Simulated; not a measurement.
Starting cell, ZrS2 (CdI2 type):

```xyz
3
Lattice="3.6348 0.0000 0.0000 -1.8174 3.1478 0.0000 0.0000 0.0000 5.7202" Properties=species:S:1:pos:R:3 pbc="T T T"
Zr     0.0000     0.0000     0.0000
S      0.0000     2.0985     1.4605
S      1.8174     1.0493     4.2597
```

In this cell atom 1 (Zr, nearest neighbour S at 2.557 Å; its periodic images, 3.6 Å or more away, move with it) is moved by s along Cartesian x, unit vector (1.000, 0.000, 0.000); all other atoms and the cell stay fixed.

Calculation: PBE-D3(BJ) (plane waves to 420 eV, PAW, scalar-relativistic). k mesh 8×8×5 (Γ-centred), Fermi-Dirac smearing 0.05 eV. The energy includes the smearing's −TS. F∥ is the force on the atom along that direction. ZrS2 is run without spin polarisation. ZrS2 was relaxed with its symmetry unable to fall. The zero of ΔE is the undisplaced structure.

Estimate the ΔE (eV/cell) and F∥ (eV/Å) for s (Å) = -0.510, -0.408, -0.306, -0.102, 0.102, 0.204, 0.306, 0.510.


```tsv
s (Å)	ΔE (eV/cell)	F∥ (eV/Å)
-0.510	0.866	4.567
-0.408	0.478	3.083
-0.306	0.228	1.872
-0.102	0.018	0.383
0.102	0.018	-0.383
0.204	0.085	-0.976
0.306	0.228	-1.872
0.510	0.866	-4.567
```

(For displaced atoms, the force is minus the slope of the energy, and its curvature is a force constant, which sets phonon frequencies.)
